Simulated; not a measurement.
**RaTe (rocksalt structure)**

Method: PBEsol, scalar-relativistic; no spin polarisation; PAW, 600 eV, Γ-centred 8×8×8 mesh, 0.05 eV Gaussian smearing; PAW files: the program's generated set soft_2.

```
Ra Te
1.0
     0.00000    3.57077    3.57077
     3.57077    0.00000    3.57077
     3.57077    3.57077    0.00000
Ra Te
1 1
Direct
  0.50000 0.50000 0.50000
  0.00000 0.00000 0.00000
```

The cell came from substitution into a structure type; whether the compound takes it is for experiment to say.

Elastic constants come from the stress of slightly strained cells with relaxed atoms, in GPa, Voigt order xx, yy, zz, yz, xz, xy in the Cartesian frame of the vectors above.

```
73.3  8.6  8.6  0.0  0.0  0.0
 8.6 73.3  8.6  0.0  0.0  0.0
 8.6  8.6 73.3  0.0  0.0  0.0
 0.0  0.0  0.0  9.6  0.0  0.0
 0.0  0.0  0.0  0.0  9.6  0.0
 0.0  0.0  0.0  0.0  0.0  9.6
```

Task: Work out the Voigt, Reuss and Hill moduli.

Result: Voigt: K = (C11 + C22 + C33 + 2(C12 + C13 + C23))/9 = 30 GPa, G = (C11 + C22 + C33 − C12 − C13 − C23 + 3(C44 + C55 + C66))/15 = 18.7 GPa. Reuss, from the compliances S = C⁻¹: K = 30 GPa, G = 13.4 GPa. Hill means: K = 30 GPa, G = 16.0 GPa.

Task: And Young's modulus, Poisson's ratio, Pugh's ratio and the anisotropy?

Result: E = 9KG/(3K + G) = 41 GPa, ν = (3K − 2G)/(6K + 2G) = 0.27, K/G = 1.88 (over the 1.75 that Pugh's rule, made for metals, takes as the line between brittle and ductile), universal anisotropy index 5G_V/G_R + K_V/K_R − 6 = 2.0. The eigenvalues of C are 9.6, 9.6, 9.6, 65, 65, 90 GPa, all positive.

Task: What sound velocities and Debye temperature follow for a polycrystal?

Result: With a density of 6.448 g/cm³ (mean mass 176.8 u, 45.53 Å³/atom), K = 30.2 and G = 16.05 GPa from the unrounded constants, v_l = √((K + 4G/3)/ρ) = 2830 m/s and v_t = √(G/ρ) = 1580 m/s. The mean [(1/v_l³ + 2/v_t³)/3]^(−1/3) is 1760 m/s, and θ_D = (ħ/k_B)(6π²/V)^(1/3) v_m ≈ 146 K, with V the volume an atom. This is the low-temperature, elastic estimate.

For a cubic crystal three numbers say it all: C11 = 73.3, C12 = 8.6, C44 = 9.6 GPa. K = (C11 + 2C12)/3 = 30.2 GPa. The two shear moduli are C44 and C′ = (C11 − C12)/2 = 32.4 GPa, so Zener's ratio C44/C′ is 0.30: the crystal is stiffest along ⟨100⟩ and softest along ⟨111⟩. The Cauchy pressure C12 − C44 is -1.0 GPa; pair forces would make it zero if every atom sat on a centre of inversion, as here.

The equation of state, an independent route, gives B0 = 30 GPa, against 30 GPa here.

 Spin–orbit coupling, which matters for such heavy elements, is left out.

Wall-clock times with 2 atoms in the input, where recorded: PBEsol single point (5 runs), 1.9 to 6.6 s each; PBEsol elastic-constant run, 20 s. They ran on 4 threads (processor not recorded). Each time covers all that its run computed. The program was a development build.
